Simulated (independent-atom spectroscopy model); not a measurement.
# Tb₅Ru₂: calculated X-ray and electron spectroscopy data

Density 9.018 g/cm³ (from a DFT-relaxed cell); formula mass 997 g/mol; mass fractions Tb 79.7 %, Ru 20.3 %.

**Electron-excited X-ray lines.** Calculated thin-foil intensities (RBEB ionisation, xraylib yields and rates) for an ideal detector. Only a fixed set of main lines is modelled (Kα, Kβ; from Sc Lℓ, Lη, Lα, Lβ1-4,6,15, Lγ1-3; from Gd Mα and Mβ, which are rough), and Siegbahn partners within 80 eV are merged at their weighted mean. Lines under 0.5 % are left out.

Conditions: 100 keV beam, spectrum up to 10 keV.

Peaks as energy (keV) (assignment, relative intensity): 1.239 (Tb Mα1,2, 71.6), 1.272 (Tb Mβ, 27.7), 2.253 (Ru Lℓ, 1.8), 2.382 (Ru Lη, 0.54), 2.558 (Ru Lα1,2, 48.9), 2.683 (Ru Lβ1, 17.7), 2.755 (Ru Lβ3,4, 4.0), 2.836 (Ru Lβ2,15, 2.7), 2.965 (Ru Lγ1, 0.99), 3.181 (Ru Lγ2,3, 0.68), 5.546 (Tb Lℓ, 4.2), 6.269 (Tb Lα1,2, 100.0), 6.284 (Tb Lη, 1.2), 6.940 (Tb Lβ4, 8.5), 6.977 (Tb Lβ1, 43.8), 7.097 (Tb Lβ3, 12.0), 7.116 (Tb Lβ6, 0.98), 7.367 (Tb Lβ2,15, 16.9), 8.105 (Tb Lγ1, 7.6), 8.413 (Tb Lγ2,3, 5.0).

**X-ray fluorescence.** Calculated with the Sherman equation for a thick sample under monochromatic light: primary fluorescence only, ideal detector. Only a fixed set of main lines is modelled (Kα, Kβ; from Sc Lℓ, Lη, Lα, Lβ1-4,6,15, Lγ1-3; from Gd Mα and Mβ, which are rough), and Siegbahn partners within 80 eV are merged at their weighted mean. Lines under 1 keV or 0.3 % are left out.

Conditions: 30 keV photons, incidence 60°, take-off 40° from the surface.

| energy (keV) | assignment | relative intensity | depth (μm) |
| --- | --- | --- | --- |
| 6.269 | Tb Lα1,2 | 6.0 | 2.8 |
| 6.940 | Tb Lβ4 | 1.5 | 3.6 |
| 6.977 | Tb Lβ1 | 5.1 | 3.6 |
| 7.097 | Tb Lβ3 | 2.3 | 3.8 |
| 7.367 | Tb Lβ2,15 | 1.5 | 4.1 |
| 8.105 | Tb Lγ1 | 0.60 | 2.5 |
| 8.413 | Tb Lγ2,3 | 0.53 | 2.1 |
| 19.150 | Ru Kα2 | 52.0 | 12 |
| 19.279 | Ru Kα1 | 100.0 | 12 |
| 21.649 | Ru Kβ1,3 | 33.1 | 15 |
| 22.074 | Ru Kβ2 | 5.5 | 16 |

The depth is the 1/e sampling depth of each line in this geometry.

**Photoelectron survey.** Peak areas are calculated for a homogeneous solid (computed cross sections, dipole angular factors, TPP-2M paths, tabulated binding energies of the elements, no chemical shifts). The TPP-2M gap parameter is set to 0, which shortens the paths if the solid is an insulator. At this photon energy non-dipole terms are ignored and TPP-2M is extrapolated. Listed are full shells bound by more than 14 eV, with kinetic energy above 150 eV and area above 1 % of the strongest (a doublet is listed only if both partners pass the cuts on binding and kinetic energy, and then whole if its stronger partner passes 1 %); Auger lines and the 2s levels of N, O and F are left out, and shallow levels are bands in real solids.

Conditions: photon energy 9251.7 eV, 45° between source and analyser.

```
binding energy (eV)  assignment  relative intensity
               22.6    Tb 5p3/2                 1.7
               28.7    Tb 5p1/2                 1.1
               45.6       Tb 5s                 1.3
              150.5       Tb 4d                 9.8
              284.1    Tb 4p3/2                12.6
              322.4    Tb 4p1/2                 7.6
              396.0       Tb 4s                 7.6
              461.5    Ru 3p3/2                 4.6
              483.3    Ru 3p1/2                 2.6
              586.1       Ru 3s                 4.1
             1241.1    Tb 3d5/2                26.2
             1276.9    Tb 3d3/2                19.3
             1611.0    Tb 3p3/2                51.2
             1768.0    Tb 3p1/2                30.2
             1968.0       Tb 3s                26.6
             2838.0    Ru 2p3/2                22.5
             2967.0    Ru 2p1/2                12.8
             3224.0       Ru 2s                16.4
             7514.0    Tb 2p3/2               100.0
             8252.0    Tb 2p1/2                40.0
             8708.0       Tb 2s                14.1
```
